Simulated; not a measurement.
## Ca3GeN, vacancy hop by nudged elastic band

The command:

```bash
dft run input.yaml --threads 4 --pin off --max-ram 8192MiB --backend cpu --events-out ev --progress --plain --runs-dir out
```

The input file (plane waves):

```yaml
crystal:
  lattice:
    - [4.829611, 0.0, 0.0]
    - [0.0, 4.829611, 0.0]
    - [0.0, 0.0, 9.659222]
  atoms:
    - { symbol: "N", position: [0.49620946, 0.4994261, 0.24948171] }
    - { symbol: Ge, position: [0.00313769, 0.00414555, 6.156e-05] }
    - { symbol: Ca, position: [0.00426856, 0.49336041, 0.24988193] }
    - { symbol: Ca, position: [0.49660978, 0.50601614, 0.00087702] }
    - { symbol: "N", position: [0.50532941, 0.50078466, 0.75289077] }
    - { symbol: Ge, position: [-0.00182753, 0.00445327, 0.49907975] }
    - { symbol: Ca, position: [-0.00440979, 0.50015126, 0.7491139] }
    - { symbol: Ca, position: [0.50142542, 0.00156171, 0.74959356] }
    - { symbol: Ca, position: [0.49834037, 0.49794746, 0.49692755] }
kpoints:
  mp_grid: { grid: [3, 3, 2] }
magnetization:
  spin_polarized: false
scf:
  occupations: { method: fermi_dirac, width: 0.05 }
hamiltonian:
  pseudopotentials: { kind: paw }
  xc: pbe
basis:
  ecutwfc: 420
neb:
  images: 3
  relax_end_points: true
  climbing: true
  f_tol: 0.05
  max_iterations: 40
  order_check: false
  final_atoms:
    - { symbol: "N", position: [0.49620946, 0.4994261, 0.24948171] }
    - { symbol: Ge, position: [0.00313769, 0.00414555, 6.156e-05] }
    - { symbol: Ca, position: [0.00426856, 0.49336041, 0.24988193] }
    - { symbol: Ca, position: [0.49660978, 0.50601614, 0.00087702] }
    - { symbol: "N", position: [0.50532941, 0.50078466, 0.75289077] }
    - { symbol: Ge, position: [-0.00182753, 0.00445327, 0.49907975] }
    - { symbol: Ca, position: [-0.00440979, 0.50015126, 0.7491139] }
    - { symbol: Ca, position: [0.50142542, 0.00156171, 0.74959356] }
    - { symbol: Ca, position: [0.50230266, 0.00416152, 0.25089604] }
```

Origin of the cell: a database entry, scaled a little.

The cell is 1×1×2 cells of Ca3GeN with one Ca taken out; atom 9 (Ca) hops into the empty site, 3.37 Å away before the end points are relaxed. All atoms were shaken by about 0.02 Å first.

Output (shortened):

```
SCF iter   1: F=—  HF=-18445.567460 eV  Δρ=4.13e-3  dr2=9.00e-2  defer=2
SCF iter   2: F=—  HF=-18445.570361 eV  Δρ=5.95e-3  dr2=1.75e-1  defer=24
SCF iter   3: F=—  HF=-18445.562385 eV  Δρ=6.67e-4  dr2=8.75e-4  defer=24
[… 3 lines left out …]
SCF iter   7: F=—  HF=-18445.563102 eV  Δρ=1.23e-5  dr2=4.52e-7  defer=24
SCF iter   8: F=—  HF=-18445.563102 eV  Δρ=6.93e-6  dr2=1.92e-7
SCF iter   9: F=-18445.563102 eV  HF=-18445.563102 eV  Δρ=3.41e-6  dr2=6.69e-8
NEB iter   1: max|band force component| = 1.540e1 eV/Å  barrier→ = 5.5524 eV  barrier← = 5.8505 eV  Δτ_max = 0.1971 Å  (51 SCF iters)
NEB iter   2: max|band force component| = 8.590e0 eV/Å  barrier→ = 3.0033 eV  barrier← = 3.3014 eV  Δτ_max = 0.1963 Å  (33 SCF iters)
NEB iter   3: max|band force component| = 3.141e0 eV/Å  barrier→ = 1.5721 eV  barrier← = 1.8702 eV  Δτ_max = 0.1987 Å  (33 SCF iters)
NEB iter   4: max|band force component| = 1.246e0 eV/Å  barrier→ = 0.9977 eV  barrier← = 1.2959 eV  Δτ_max = 0.2000 Å  (31 SCF iters)
NEB iter   5: max|band force component| = 7.258e-1 eV/Å  barrier→ = 0.6638 eV  barrier← = 0.9619 eV  Δτ_max = 0.1993 Å  (31 SCF iters)
NEB iter   6: max|band force component| = 7.053e-1 eV/Å  barrier→ = 0.4758 eV  barrier← = 0.7740 eV  Δτ_max = 0.2000 Å  (28 SCF iters)
NEB iter   7: max|band force component| = 7.085e-1 eV/Å  barrier→ = 0.3105 eV  barrier← = 0.6087 eV  Δτ_max = 0.2000 Å  (26 SCF iters)
NEB iter   8: max|band force component| = 6.128e-1 eV/Å  barrier→ = 0.2760 eV  barrier← = 0.5741 eV  Δτ_max = 0.2000 Å  (25 SCF iters)
NEB iter   9: max|band force component| = 3.883e-1 eV/Å  barrier→ = 0.2824 eV  barrier← = 0.5805 eV  CI = image 1  Δτ_max = 0.2000 Å  (26 SCF iters)
NEB iter  10: max|band force component| = 8.279e-1 eV/Å  barrier→ = 0.3037 eV  barrier← = 0.6018 eV  CI = image 3  Δτ_max = 0.1752 Å  (27 SCF iters)
NEB iter  11: max|band force component| = 1.471e-1 eV/Å  barrier→ = 0.3263 eV  barrier← = 0.6245 eV  CI = image 3  Δτ_max = 0.0927 Å  (25 SCF iters)
NEB iter  12: max|band force component| = 1.295e-1 eV/Å  barrier→ = 0.3193 eV  barrier← = 0.6174 eV  CI = image 3  Δτ_max = 0.0578 Å  (25 SCF iters)
NEB iter  13: max|band force component| = 1.300e-1 eV/Å  barrier→ = 0.3181 eV  barrier← = 0.6163 eV  CI = image 3  Δτ_max = 0.0256 Å  (23 SCF iters)
NEB iter  14: max|band force component| = 3.690e-2 eV/Å  barrier→ = 0.3177 eV  barrier← = 0.6159 eV  CI = image 3  Δτ_max = 0.0000 Å  (21 SCF iters)
--- NEB band (5 images, 14 band iterations, 405 SCF iterations, 136 more in tests of the images' electronic states and relaxations of end points) ---
  forward barrier  = 0.317744 eV
  backward barrier = 0.615883 eV
  lagrangian_above_aufbau_ev (what the smearing adds, to first order; not taken off the barriers): saddle image -0.046747 eV, end points -0.059339 and -0.027969 eV
  climbing image's point = of an order that was not read
  energies are F+E_penalty+E_count in eV, relative to image 0
  image     s (Å)  Δ vs image 0  max|band force component| (eV/Å)
      0    0.0000      0.000000                                 —
      1    1.3707      0.275532                          1.386e-2
      2    2.7412      0.000914                          3.690e-2
  *   3    4.1117      0.317744                          1.666e-2
      4    5.8843     -0.298138                                 —
```

The converged band:

| image | path over all atoms (Å) | ΔF (eV) | Ca x | y | z (Å) |
| --- | --- | --- | --- | --- | --- |
| 0 | 0.00 | 0.000 | 2.41 | 2.71 | 4.59 |
| 1 | 1.37 | 0.276 | 2.41 | 2.35 | 4.66 |
| 2 | 2.74 | 0.001 | 2.42 | 1.99 | 4.46 |
| 3 | 4.11 | 0.318 | 2.42 | 0.97 | 3.64 |
| 4 | 5.88 | -0.298 | 2.42 | 0.01 | 2.70 |

Relaxed start, forces in eV/Å:

```xyz
9
Lattice="4.830 0.000 0.000 0.000 4.830 0.000 0.000 0.000 9.659" Properties=species:S:1:pos:R:3:forces:R:3 pbc="T T T" image=0
N     2.413    2.003    2.412    0.000   -0.008    0.001
Ge    0.000    0.175   -0.476   -0.001    0.000    0.004
Ca   -0.001    1.290    2.413   -0.001    0.000   -0.001
Ca    2.414    2.709    0.230    0.001    0.003    0.002
N     2.414    2.632    7.242    0.000    0.001    0.001
Ge    0.000    0.175    5.301   -0.001    0.001   -0.002
Ca    0.000    2.612    7.243   -0.001    0.002   -0.003
Ca    2.415    0.220    7.243    0.000   -0.001   -0.003
Ca    2.414    2.710    4.594    0.001    0.001    0.001
```

Highest image (3), forces in eV/Å:

```xyz
9
Lattice="4.830 0.000 0.000 0.000 4.830 0.000 0.000 0.000 9.659" Properties=species:S:1:pos:R:3:forces:R:3 pbc="T T T" image=3
N     2.416    2.728    2.282    0.000   -0.003    0.004
Ge    0.001   -0.130   -0.430    0.000    0.010   -0.002
Ca    0.001    3.187    2.373    0.000    0.000    0.003
Ca    2.416    2.180    0.052    0.000   -0.001   -0.017
N     2.416    2.098    7.373    0.000    0.005    0.002
Ge    0.001   -0.200    5.058    0.000    0.001   -0.002
Ca    0.001    2.182    7.024    0.000   -0.006    0.003
Ca    2.416   -0.276    7.047    0.000   -0.005    0.005
Ca    2.416    0.970    3.642    0.000   -0.001    0.002
```

Relaxed end, forces in eV/Å:

```xyz
9
Lattice="4.830 0.000 0.000 0.000 4.830 0.000 0.000 0.000 9.659" Properties=species:S:1:pos:R:3:forces:R:3 pbc="T T T" image=4
N     2.416    2.421    2.285    0.001    0.001   -0.001
Ge    0.002    0.008    0.002    0.000    0.000    0.000
Ca    0.002    2.421    2.697   -0.002    0.003    0.004
Ca    2.416    2.422    0.002    0.000    0.000    0.000
N     2.417    2.424    7.378   -0.001   -0.002    0.001
Ge    0.002    0.007    4.832    0.000    0.001   -0.001
Ca    0.002    2.424    6.966    0.002   -0.003   -0.003
Ca    2.417    0.008    6.966   -0.001    0.002   -0.004
Ca    2.416    0.007    2.697    0.002   -0.003    0.003
```

Barrier of this path: 0.32 eV forwards, 0.62 eV backwards, after 14 band iterations.

Caveats: no spin, though holes on the anions or broken bonds may carry moments; the k mesh is coarse if the cell is a metal; a small cell with a neutral vacancy and no spin, whose shape can make like sites unlike; the cell is held at a rescaled volume, and strain moves barriers; the hop was drawn among near neighbours and need not be the easiest path; few images and a loose tolerance, and neither the top nor the ends were tested for their order; another atom moves far along the path; the path has more than one hump.

Time: 6.5 min on 4 threads of Arm Neoverse N1 (shared host), peak memory 1 GiB, from the program's own first density.
